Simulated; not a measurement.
ZrCl₄:
```xyz
10
Lattice="6.1440 0.0000 0.0000 0.0000 7.1468 0.0000 -1.9956 0.0000 5.7380" Properties=species:S:1:pos:R:3 pbc="T T T"
Zr    -1.4967     5.9393     4.3035
Zr    -0.4989     1.2075     1.4345
Cl     4.5098     2.6658     0.0546
Cl    -0.3615     4.4810     5.6834
Cl     0.6364     2.6658     2.8144
Cl     3.5120     4.4810     2.9236
Cl     0.4517     6.3563     2.8459
Cl     3.6967     0.7905     2.8922
Cl     4.6945     6.3563     0.0232
Cl    -0.5461     0.7905     5.7149
```

Relaxed with LDA. Special points in fractions of this cell's reciprocal vectors: Γ (0.000, 0.000, 0.000); Z (0.000, 0.500, 0.000); D (0.000, 0.500, 0.500); B (0.000, 0.000, 0.500); A (-0.500, 0.000, 0.500); E (-0.500, 0.500, 0.500); C2 (-0.500, 0.500, 0.000); Y2 (-0.500, 0.000, 0.000).

Q: List the band energies nearest the valence-band maximum at these points for DFT-LDA with PAW potentials.

A: In eV from the valence-band maximum; about four levels below and three above (degenerate sets whole), none deeper than 8.9 eV; points with the same levels are listed once.

```tsv
k	below	above
Γ	-0.32 -0.27 -0.05 0.00	3.39 3.58 3.82
Z	-0.44 -0.42 -0.31 -0.29	3.51 3.75 3.79
D	-0.54 -0.54 -0.36 -0.36	3.59 3.59 3.89 3.89
B	-0.39 -0.39 -0.18 -0.18	3.48 3.48 3.84 3.84
A	-0.61 -0.61 -0.04 -0.04	3.36 3.36 3.73 3.73
E	-0.34 -0.34 -0.21 -0.21	3.53 3.53 3.75 3.75
C2	-0.54 -0.50 -0.39 -0.25	3.44 3.75 3.77
Y2	-0.38 -0.37 -0.36 -0.32	3.63 3.64 3.68
```

Space group P2/c. The first step of the workflow began from a Materials Project structure, measured or hypothetical; the Crystallography Open Database files this formula in space group No. 13, but the cells were not matched. Whether it is the stable phase at ambient conditions was not checked. Symmetry was held in the LDA relaxation; its stability against distortions is not shown here. The run is not spin-polarised. A crystal of weakly bound chains computed without a dispersion correction: the cell and the soft elastic constants depend strongly on that. Scalar-relativistic: spin–orbit coupling is off unless named, which matters more the heavier the elements.

Potentials: the earlier of the program's two PAW sets. The files were generated under PBE; for other functionals the program regenerates the frozen cores, and for LDA and PBEsol the local potential too.
